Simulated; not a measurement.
Clean, relaxed (001) surface of Ru, space group P6_3/mmc (No. 194) (top face towards +c; atoms held fixed, by place in the list: 1, 2):

```yaml
crystal:
  lattice:
    - [2.68952, 0.00000, 0.00000]
    - [-1.34476, 2.32920, 0.00000]
    - [0.00000, 0.00000, 25.50384]
  atoms:
    - { symbol: Ru, position: [0.66667, 0.33333, 0.33328] }
    - { symbol: Ru, position: [0.33333, 0.66667, 0.41664] }
    - { symbol: Ru, position: [0.66667, 0.33333, 0.50012] }
    - { symbol: Ru, position: [0.33333, 0.66667, 0.58410] }
    - { symbol: Ru, position: [0.66667, 0.33333, 0.66456] }
```

Method: DFT PBEsol, scalar-relativistic, plane waves, PAW. Plane waves to 420 eV, a k mesh through Γ of 12×12×1 on the computed 5-atom cell and Gaussian smearing (0.10 eV); no spin polarisation. The cell repeats along c with a dipole correction in the vacuum.

CH is adsorbed on the top face, one adsorbate per 6.3 Å², and relaxed from 3 starting sites (fractions of a and b). E_ads counts from the clean slab and the free adsorbate (spin-polarised where it has unpaired electrons); negative means bound. Heights count from the highest slab atom after relaxation. Δφ is the top face's. Δp counts per cell along +c. Bonded neighbours lie within 1.25 times the sum of covalent radii (1.35 for H) and, on that scale, within 12 % of the closest. With the adsorbate the cell is lengthened along c to keep the vacuum.

| start | ends at | E_ads (eV) | height (Å) | shortest contact | Δφ (eV) | Δp (e·Å) | whole? |
| --- | --- | --- | --- | --- | --- | --- | --- |
| top (Ru) at (0.67, 0.33) | (0.67, 0.33), 1 bonded neighbour (Ru) | -4.97 | 1.73 | C–Ru 1.73 Å | -2.67 | +0.097 | yes |
| hollow (Ru-Ru-Ru) at (0.00, 0.00) | (0.00, 0.00), 3 bonded neighbours (Ru) | -7.00 | 1.26 | C–Ru 2.00 Å | -1.68 | +0.062 | yes |
| bridge (Ru-Ru) at (0.17, 0.83) | (0.33, 0.67), 3 bonded neighbours (Ru) | -7.27 | 1.26 | C–Ru 2.00 Å | -1.70 | +0.064 | yes |

Among the sites tried, the lowest end comes from the bridge (Ru-Ru) at (0.17, 0.83) start; other sites may lie lower.

Each end is the local minimum or symmetric point that its start leads to.

For at least one of the starts the bottom face's work function also shifts by over 0.1 eV: the slab is too thin to screen the adsorbate, so the work functions aren't converged with thickness.

The adsorbed runs have no spin polarisation, so weakly bound open-shell ends lie too high.

Wall-clock times, where recorded: PBEsol cell relaxation (2 atoms), 26 s on 2 threads; PBEsol relaxation (5 runs, 2 to 7 atoms), 23 s to 4.2 min each on 1 to 2 threads. They ran on Arm Neoverse N1 or Arm Neoverse V2 (where recorded). Launch command of the longest: `dft run input.yaml --threads 2 --pin off --max-ram 5120MiB --backend cpu --events-out ev --progress --plain --runs-dir out`. The times give a sense of scale, and aren't a controlled comparison. Some hosts were shared, so the times are rough. The program was a development build.
